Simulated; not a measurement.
A starting guess for ScGeCN:

```
CELL_PARAMETERS angstrom
      3.48108     0.00000     0.00000
     -1.74054     3.01470     0.00000
      0.00000     0.00000     5.65990
ATOMIC_POSITIONS crystal
  Sc 0.33333 0.66667 0.50716
  Ge 0.66667 0.33333 0.99731
  C  0.33333 0.66667 0.10860
  N  0.66667 0.33333 0.63692
```

What pressure and largest force component does DFT-PBE with PAW potentials find here?

-11.3 GPa and 1.24 eV/Å.

Cell and atoms are relaxed under the start's symmetry. What changes?

The volume shrinks by 9.2 % and the energy changes by -72 meV/atom; space group P3m1. Structure at the end of this first relaxation, on a coarse k-mesh:
```
CELL_PARAMETERS angstrom
      3.40344     0.00000     0.00000
     -1.70172     2.94747     0.00000
      0.00000     0.00000     5.37683
ATOMIC_POSITIONS crystal
  Sc 0.33333 0.66667 0.52436
  Ge 0.66667 0.33333 0.99819
  C  0.33333 0.66667 0.09467
  N  0.66667 0.33333 0.63277
```

The start of the workflow was typed in or built on a structure type; neither database checked (COD, Materials Project) lists it. Whether it is the stable phase at ambient conditions was not checked. The cell was relaxed with PBE under the symmetry of its start; whether a distortion lowers the energy is not shown. No spin polarisation was allowed.

Potentials: the earlier of the program's two PAW sets.
